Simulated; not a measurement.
Input:

Input:
```yaml
crystal:
  lattice:
    - [3.7210542078, 0.0, 0.0]
    - [0.0, 3.7210542078, 0.0]
    - [0.0, 0.0, 8.3577560991]
  atoms:
    - { symbol: Zr, position: [0.0, 0.5, 0.7389230806] }
    - { symbol: Zr, position: [0.5, 0.0, 0.2610769194] }
    - { symbol: Ge, position: [0.0, 0.0, 0.0] }
    - { symbol: Ge, position: [0.5, 0.5, 0.0] }
    - { symbol: Se, position: [0.5, 0.0, 0.622708084] }
    - { symbol: Se, position: [0.0, 0.5, 0.377291916] }
kpoints:
  mp_grid: { grid: [11, 11, 5] }
  band_path:
    path:
      - [[0.0, 0.0, 0.0], [0.0, 0.5, 0.0], [0.5, 0.5, 0.0], [0.0, 0.0, 0.0], [0.0, 0.0, 0.5], [0.0, 0.5, 0.5], [0.5, 0.5, 0.5], [0.0, 0.0, 0.5]]  # Γ-X-M-Γ-Z-R-A-Z
      - [[0.0, 0.5, 0.0], [0.0, 0.5, 0.5]]  # X-R
      - [[0.5, 0.5, 0.0], [0.5, 0.5, 0.5]]  # M-A
    npoints: 12
hamiltonian:
  xc: r2scan
  pseudopotentials: { kind: paw }
scf:
  n_extra_bands: 12
  convergence: { dr2_threshold: 0.0000000001 }
  occupations: { method: gaussian, width: 0.05 }
checkpoint: { write: metal.run }
output:
  forces: true
  stress: true
  eigenvalues: true
  cutoff_correction: 700 eV
  dos:
    e_range: [-15.0, 12.0]
    de: 0.05
    nscf_kmesh: { grid: [17, 17, 8] }
    projected: { site_lists: { cell: [Ge, Se, Zr] } }
```

Output (shortened):

```
Pseudopotential: Zr, paw, valence charge 12
Pseudopotential: Ge, paw, valence charge 14
Pseudopotential: Se, paw, valence charge 16
Functional definition: r2SCAN
Crystal: 6 atoms, lattice volume = 115.724 Å³
Basis set: ecut = 500 eV, 2967 PW (Γ), exchange–correlation on 120×120×256 points (64 copies of the dense FFT grid, shifted against one another)
Bands: 54, of which v1, the nominal top of the filled ones, is band 42 counted from 1 (41 counted from 0)
Symmetry: 16 space group operations
Space group: P4/nmm (ITA 129), of the structure as read, at distance tolerance 4.9e-5 Å
k-points: 63 of 605
SCF iter   1: F=—  HF=-27959.092294 eV  |F-HF|=—  |Δ(HF+E_count)|=         —  Δρ=9.60e-3  dr2=1.74e-1  dr2_τ=3.14e-2  ethr=1.77e-3  ⟨swp⟩=5.4  Hψ=13261  notcnv=0  defer=48
preconditioner: auto → Resta (q_TF=auto, 2.586 Å⁻¹)
SCF iter   2: F=—  HF=-27959.196092 eV  |F-HF|=—  |Δ(HF+E_count)|=   1.04e-1  Δρ=4.11e-3  dr2=1.79e-2  dr2_τ=3.08e-3  ethr=2.07e-4  ⟨swp⟩=2.2  Hψ=6001  notcnv=0  defer=257
SCF iter   3: F=—  HF=-27959.198595 eV  |F-HF|=—  |Δ(HF+E_count)|=   2.50e-3  Δρ=1.88e-3  dr2=2.15e-3  dr2_τ=1.61e-4  ethr=2.13e-5  ⟨swp⟩=2.1  Hψ=6261  notcnv=0  defer=257
SCF iter   4: F=—  HF=-27959.199825 eV  |F-HF|=—  |Δ(HF+E_count)|=   1.23e-3  Δρ=6.23e-4  dr2=2.60e-4  dr2_τ=1.46e-5  ethr=2.56e-6  ⟨swp⟩=2.0  Hψ=4644  notcnv=0  defer=257
SCF iter   5: F=—  HF=-27959.200048 eV  |F-HF|=—  |Δ(HF+E_count)|=   2.23e-4  Δρ=1.08e-4  dr2=1.32e-5  dr2_τ=4.61e-7  ethr=3.10e-7  ⟨swp⟩=2.0  Hψ=5108  notcnv=0  defer=257
SCF iter   6: F=—  HF=-27959.200049 eV  |F-HF|=—  |Δ(HF+E_count)|=   9.40e-7  Δρ=5.30e-5  dr2=2.83e-6  dr2_τ=9.91e-8  ethr=1.58e-8  ⟨swp⟩=2.0  Hψ=5672  notcnv=0  defer=257
SCF iter   7: F=—  HF=-27959.200051 eV  |F-HF|=—  |Δ(HF+E_count)|=   1.58e-6  Δρ=1.77e-5  dr2=3.41e-7  dr2_τ=2.07e-8  ethr=3.37e-9  ⟨swp⟩=2.0  Hψ=5667  notcnv=0  defer=257
SCF iter   8: F=—  HF=-27959.200051 eV  |F-HF|=—  |Δ(HF+E_count)|=   2.02e-7  Δρ=4.55e-6  dr2=2.68e-8  dr2_τ=1.56e-9  ethr=4.06e-10  ⟨swp⟩=2.0  Hψ=5667  notcnv=0  defer=257
SCF iter  10: F=-27959.200051 eV  HF=-27959.200051 eV  |F-HF|=2.55e-11  |Δ(HF+E_count)|=  3.75e-10  Δρ=1.87e-7  dr2=3.27e-11  dr2_τ=1.73e-12  ethr=1.00e-12  ⟨swp⟩=7.7  Hψ=15325  notcnv=0
SCF 1 converged in 10 iterations: F = -27959.200051 eV  dr2 = 3.27e-11
NSCF: frozen V_eff on 111 k-points
NSCF: frozen V_eff on 225 k-points
SCF converged after 10 iterations
Free energy (F): -27959.200051 eV
Harris-Foulkes:  -27959.200051 eV  (|F-HF|=2.55e-11)
Internal energy: -27959.199181 eV  (E = F + TS)
E sigma→0 (E₀):  -27959.199616 eV
Entropy (-TS):   -0.000870 eV (-0.145 meV/atom)
Estimated correction to a cutoff of 700 eV: -0.009465 eV
Fermi energy:    13.811941 eV
--- Per-component energies (eV) ---
  E_band       = -1047.300171
  E_kinetic    = 1129.489681
  E_local      = -9735.339741  (includes V_loc(G=0)·N_el)
  E_nonlocal   = -194.059789
  E_hartree    = 4441.391642
  E_xc         = -651.333279
  E_vxc        = -775.460749  (∫ρ·V_xc dr)
  E_paw        = -13858.837121  (= ΣΔE_a)
  E_vpaw       = -397.015083  (= ΣTr[D̂ρ^β])
  E_aug_tail   = -0.000368  (compensation charges beyond the density's cutoff)
  E_vtau       = 42.302811  (kinetic-family band-sum trace: ∫τ·v_τ [+ j·A + Jᵃ·Aᵃ] dr)
  E_ewald      = -9084.479651
  E_core_change = -6.030555  (= ΣΔE_core)
  E_smearing   = -0.000870  (= −TS)
  E_closure    = 0.000000  (closes the sum)
  Σ components = -27959.200051   (vs F -27959.200051, Δ=0.00e0)
  [band-id]    e_kinetic+e_local+e_nonlocal+2·e_hartree+e_vxc+e_vpaw+e_augmentation_tail+e_vtau = -1047.299953   (vs E_band -1047.300171, Δ=2.18e-4)
--- Forces (eV/Å), atoms counted from 1 ---
  atom   1  Zr     0.00000000     0.00000000    -0.00033664
  atom   2  Zr     0.00000000     0.00000000     0.00033664
  atom   3  Ge     0.00000000     0.00000000     0.00000000
  atom   4  Ge     0.00000000     0.00000000     0.00000000
  atom   5  Se     0.00000000     0.00000000    -0.00048398
  atom   6  Se     0.00000000     0.00000000     0.00048398
  max |Σ_I F_I| component: 3.36e-18 eV/Å
--- Stress (GPa, compression-positive) ---
       -0.009114       0.000000       0.000000
        0.000000      -0.009114       0.000000
        0.000000       0.000000      -0.004557
  P = ⅓ Tr σ = -0.0076 GPa (-0.076 kbar)
--- Band table (eV; the first three rows and the last of 63) ---
  k-point 0: bands = ["-37.7743", "-37.7739", "-35.3706", "-35.3687", "-35.3626", "-35.3615", "-35.3466", "-35.3466", "-35.3443", "-35.3443", "-35.3408", "-35.3398", "-15.1379", "-15.1048", "-15.0695", "-15.0695", "-15.0691", "-15.0691", "-11.6265", …
  k-point 1: bands = ["-37.7743", "-37.7739", "-35.3706", "-35.3687", "-35.3626", "-35.3615", "-35.3466", "-35.3466", "-35.3443", "-35.3443", "-35.3408", "-35.3398", "-15.1351", "-15.1077", "-15.0706", "-15.0706", "-15.0680", "-15.0680", "-11.6265", …
  k-point 2: bands = ["-37.7742", "-37.7740", "-35.3706", "-35.3687", "-35.3626", "-35.3615", "-35.3466", "-35.3466", "-35.3443", "-35.3443", "-35.3408", "-35.3398", "-15.1284", "-15.1143", "-15.0714", "-15.0714", "-15.0672", "-15.0672", "-11.6265", …
  k-point 62: bands = ["-37.7594", "-37.7594", "-35.3685", "-35.3685", "-35.3606", "-35.3605", "-35.3471", "-35.3471", "-35.3442", "-35.3442", "-35.3400", "-35.3400", "-15.1925", "-15.1916", "-15.1891", "-15.1884", "-15.0861", "-15.0858", "-11.4981", …
```

Cost: roughly 3 core-minutes on shared cores.

The first step of the workflow began from a Materials Project structure, measured or hypothetical; the Crystallography Open Database files this formula in space group No. 129, but the cells were not matched. Whether it is the stable phase at ambient conditions was not checked. Symmetry was held in the r²SCAN relaxation; its stability against distortions is not shown here. The run is not spin-polarised. A small band overlap can be real or an error of a semilocal functional. Spin–orbit coupling is left out wherever it is not named.

Potentials: the later of the program's two PAW sets.

The program is a plane-wave DFT code.
